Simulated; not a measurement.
GdP$_{2}$Ru$_{2}$:
```yaml
crystal:
  lattice:
    - [-2.01985, 2.01985, 4.83581]
    - [2.01985, -2.01985, 4.83581]
    - [2.01985, 2.01985, -4.83581]
  atoms:
    - { symbol: Gd, position: [0.00000, 0.00000, 0.00000] }
    - { symbol: P, position: [0.37221, 0.37221, 0.00000] }
    - { symbol: P, position: [0.62779, 0.62779, 0.00000] }
    - { symbol: Ru, position: [0.25000, 0.75000, 0.50000] }
    - { symbol: Ru, position: [0.75000, 0.25000, 0.50000] }
```

Relaxed with r²SCAN. The run started spin-polarised and ended ferromagnetic. Special points in fractions of this cell's reciprocal vectors: Γ (0.000, 0.000, 0.000); X (0.000, 0.000, 0.500); P (0.250, 0.250, 0.250); N (0.000, 0.500, 0.000); M (0.500, 0.500, -0.500); S (0.294, 0.706, -0.294); S0 (-0.294, 0.294, 0.294); R (-0.087, 0.087, 0.500); G (0.500, 0.500, -0.087).

Question: List the band energies nearest the Fermi level at these points for DFT-r²SCAN with PAW potentials.

Answer: In eV from the Fermi level; about four levels below and three above (degenerate sets whole), none deeper than 8.9 eV; points with the same levels are listed once.

```
k                      below                above
---  -----------------------  -------------------
Γ ↑  -1.26 -1.26 -1.19 -0.67       1.12 1.71 1.71
X ↑  -1.91 -1.78 -1.49 -1.36       1.03 1.10 1.44
P ↑  -1.87 -1.87 -1.46 -1.39       0.93 1.29 1.29
N ↑  -2.76 -2.05 -1.56 -0.28       1.66 1.81 2.91
M ↑  -0.81 -0.78 -0.39 -0.39       1.12 1.95 1.99
S ↑  -3.13 -2.67 -2.43 -2.29       0.03 0.13 0.51
R ↑  -2.26 -1.50 -1.50 -0.73       0.88 1.11 1.71
Γ ↓  -1.05 -1.05 -0.93 -0.37       0.84 0.84 1.15
X ↓  -1.67 -1.62 -1.47 -1.41       0.72 1.01 1.47
P ↓  -1.67 -1.67 -1.44 -1.44       0.72 1.25 1.25
N ↓  -2.82 -2.77 -2.18 -1.36       0.01 1.02 1.51
M ↓  -0.79 -0.51 -0.42 -0.42  1.15 1.43 1.53 1.53
S ↓  -2.61 -2.42 -2.33 -0.01       0.26 0.32 1.57
R ↓  -2.16 -1.49 -1.37 -0.67       0.72 1.04 1.49
```

Space group I4/mmm. The workflow started from a Materials Project entry (that database holds measured and hypothetical structures alike); the Crystallography Open Database copy checked does not list it. Whether it is the stable phase at ambient conditions was not checked. Symmetry was held in the r²SCAN relaxation; its stability against distortions is not shown here. The final state is ferromagnetic, the only order run, not a proven ground state. Caveat: open 4f shells can settle in a state that is not the lowest. Other orbital occupations within this spin state were not tried. No Hubbard U is applied. Spin–orbit coupling is left out wherever it is not named.

Potentials: the later of the program's two PAW sets.
